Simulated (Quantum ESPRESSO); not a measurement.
## Quadrupole interaction in Li₆TeO₆

```
Li6O6Te
1.0
    3.92880     2.26829     2.30989
   -3.92880     2.26829     2.30989
    0.00000    -4.53659     2.30989
Li Te O
6 1 6
Cartesian
 -0.84273   1.82303   4.67316
  0.84273  -1.82303   2.25651
 -1.15742  -1.64134   4.67316
  1.15742   1.64134   2.25651
  2.00015  -0.18169   4.67316
 -2.00015   0.18169   2.25651
  0.00000   0.00000   0.00000
  0.40368   3.01055   3.51195
 -0.40368  -3.01055   3.41771
 -2.80905  -1.15567   3.51195
  2.80905   1.15567   3.41771
  2.40537  -1.85487   3.51195
 -2.40537   1.85487   3.41771
```
The geometry is a computed Materials Project entry, not a measured one. It is Li6TeO6 in R-3; whether this form has been observed was not checked. Stability against distortions was not tested. Forces on the atoms reach 1.28 eV/Å at this level.

Principal values are ordered |Vxx| ≤ |Vyy| ≤ |Vzz|, η = (Vxx − Vyy)/Vzz, and C_Q = eQVzz/h is given by its size. Cores are frozen. Against all-electron runs on small test molecules, this scheme's |Vzz| missed by −2 to +6 % on O. Te had no test against all-electron runs. Spin–orbit coupling is left out, a limit on Te.

Quadrupole moments taken as inputs (sizes, barn, from the tables of PySCF and pymatgen): ⁷Li 0.0401, ¹⁷O 0.0256.

What do the calculations give at each independent site (field gradients by PBE PAW (JTH datasets; density from pw.x of a modified build of Quantum ESPRESSO, gradients reconstructed from it by a script), 22.5 Ha, k-mesh 5×5×5 through Γ)?


| site | site symmetry | Vzz (a.u.) | η_Q | ∣C_Q∣ (MHz) |
|---|---|---|---|---|
| Li (atoms 1, 2, 3, 4, 5, 6) | 1 | under 0.02 | – | under 0.19 (⁷Li) |
| Te (atom 7) | -3 | 0.072 | 0.00 | – |
| O (atoms 8, 9, 10, 11, 12, 13) | 1 | 1.175 | 0.10 | 7.07 (¹⁷O) |
